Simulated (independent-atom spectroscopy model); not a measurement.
## MgFeC₂O₆: X-ray fluorescence

Material: MgFeC₂O₆, density 3.341 g/cm³ (from a DFT-relaxed cell). Calculated with the Sherman equation for a thick sample under monochromatic light: primary fluorescence only, ideal detector. Only a fixed set of main lines is modelled (Kα, Kβ; from Sc Lℓ, Lη, Lα, Lβ1-4,6,15, Lγ1-3; from Gd Mα and Mβ, which are rough), and Siegbahn partners within 80 eV are merged at their weighted mean. Lines under 1 keV or 0.3 % are left out.

Input settings:

```yaml
task: "xrf"
elements: ["Mg", "Fe", "C", "O"]
counts: [1, 1, 2, 6]
density: 3.341   # g/cm^3
photon_energy: 12.0   # keV
incidence_angle: 30   # deg
take_off_angle: 60   # deg
```

Conditions: 12 keV photons, incidence 30°, take-off 60° from the surface.

```csv
energy (keV),assignment,relative intensity,depth (μm)
6.400,"Fe Kα1,2",100.0,27
7.058,"Fe Kβ1,3",15.0,30
```

The depth is the 1/e sampling depth of each line in this geometry.

No peak is listed for Mg, C, O: its lines are not excited, lie outside the range or fall under the cut.
